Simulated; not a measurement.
ZnS (wurtzite, P6_3mc) at seven volumes, r²SCAN in a plane-wave PAW code, shape and atoms relaxed at each. One row is withheld.

| V (Å³/atom) | P (GPa) | gap on the k-mesh (eV) |
|---|---|---|
| 17.838 | 8.96 | 3.21 |
| 18.426 | ? | ? |
| 19.014 | 2.52 | 2.92 |
| 19.602 | 0.00 | 2.77 |
| 20.190 | -2.16 | 2.63 |
| 20.778 | -4.00 | 2.50 |
| 21.366 | -5.57 | 2.38 |

Question: Fit the shown pressures and predict the withheld one.

Answer: Third-order Birch–Murnaghan: P = (3/2)B₀(x^(7/2) − x^(5/2))[1 + (3/4)(B′ − 4)(x − 1)] with x = (V₀/V)^(2/3). Least squares on the six rows gives V₀ = 19.601 Å³/atom, B₀ = 77.67 GPa, B′ = 4.28. At V = 18.426, x = 1.0421 and P = 5.48 GPa. The run itself gave 5.48 GPa.

Question: Do the same for the gap.

Answer: A parabola in y = ln(V/V₀) gives E_g = 2.77 + (-4.6)y + (1)y² eV; at y = -0.0618 that is 3.06 eV. The run gave 3.06 eV.

Symmetry was held in the r²SCAN relaxation.

Potentials: the earlier of the program's two PAW sets. The files were generated under PBE; for other functionals the program regenerates the frozen cores, and for LDA and PBEsol the local potential too.
